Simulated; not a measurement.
RbCl:
```
CELL_PARAMETERS angstrom
      0.00000     3.30724     3.30724
      3.30724     0.00000     3.30724
      3.30724     3.30724     0.00000
ATOMIC_POSITIONS crystal
  Rb 0.00000 0.00000 0.00000
  Cl 0.50000 0.50000 0.50000
```

Relaxed with r²SCAN.

Problem. Give the optical modes at the zone centre with their infrared and Raman activity from DFPT, r²SCAN in a plane-wave PAW code.

Solution. Transverse frequencies, without the LO–TO term; a row sums one degenerate level.

| ω (cm⁻¹) | degeneracy | IR ((D/Å)²/amu) | Raman (Å⁴/amu) | activity | symmetry |
|---|---|---|---|---|---|
| 117 | 3 | 3.63 | 0 | IR | T1u |

Problem. How high does the top mode go among those that the LO–TO term moves?

Solution. 172 cm⁻¹ for q along x.

Space group Fm-3m (rock salt). The cell was relaxed with r²SCAN under the symmetry of its start; phonons on a q-mesh show no instability.

Potentials: the later of the program's two PAW sets.
